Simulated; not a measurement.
One crystal and one scan (frozen-phonon scan) at two levels, PBE (plane waves to 420 eV, PAW, scalar-relativistic) and r2SCAN (plane waves to 500 eV, PAW, scalar-relativistic), each from its own relaxed cell and on its own mesh. The cell shown is that of PBE.

Relaxed YN (rock salt):

```
YN
1.0
    0.00000     4.90583     4.90583
    2.45292     2.45292     4.90583
    2.45292     2.45292     0.00000
N Y
2 2
Cartesian
  0.00000   0.00000   0.00000
  2.45292   4.90583   2.45292
  2.45292   2.45292   2.45292
  2.45292   4.90583   4.90583
```

The atoms are displaced by Q × the pattern below (from a DFPT mode at X = (0.5, 0.5, 0.0), largest move 1; Q in Å), at fixed cell. (q is in reciprocal vectors of the primitive cell; the cell shown is doubled to hold the pattern.)

```tsv
atom	x	y	z
N1	0.000	0.000	1.000
N2	0.000	0.000	-1.000
Y3	0.000	0.000	0.096
Y4	0.000	0.000	-0.096
```

YN is run without spin polarisation. YN was relaxed with its symmetry unable to fall. Percentages come from the unrounded values. Both scans cover Q from -0.280 to 0.280 Å.

Results of PBE:

```
Property                                                                                                                                          Result
----------------------------------------------------------------------------------------  --------------------------------------------------------------
Lattice constant a (Å)                                                                                                                             4.906
Energy at Q = 0.280 Å (meV/cell)                                                                                                                     842
Harmonic wavenumber from the curvature (finite differences) (cm⁻¹ (negative: imaginary))                                                             437
Space group of the distorted cell                                                                                   P4/nmm (No. 129), lowered from Fm-3m
Symmetry of the curve                                                                                                      even: the same for both signs
Shape of the curve                                                                        a single well with its minimum at or next to zero displacement
```

Problem. Estimate the r2SCAN values.

Solution. 
```json
[
 {"quantity": "Lattice constant a (Å)", "r2SCAN": "4.896", "PBE − r2SCAN": "+0.010 (+0.2 %)"},
 {"quantity": "Energy at Q = 0.280 Å (meV/cell)", "r2SCAN": "914", "PBE − r2SCAN": "-72 (-7.9 %)"},
 {"quantity": "Harmonic wavenumber from the curvature (finite differences) (cm⁻¹ (negative: imaginary))", "r2SCAN": "456", "PBE − r2SCAN": "-19 (-4.1 %)"}
]
```

PBE gives the higher value for: lattice constant a. PBE gives the lower value for: energy at Q = 0.280 Å; harmonic wavenumber from the curvature. Both give the same space group of the distorted cell: P4/nmm (No. 129), lowered from Fm-3m. Neither level is exact: the differences show how much the result hangs on the functional.

(For displaced atoms, the force is minus the slope of the energy, and its curvature is a force constant, which sets phonon frequencies.)
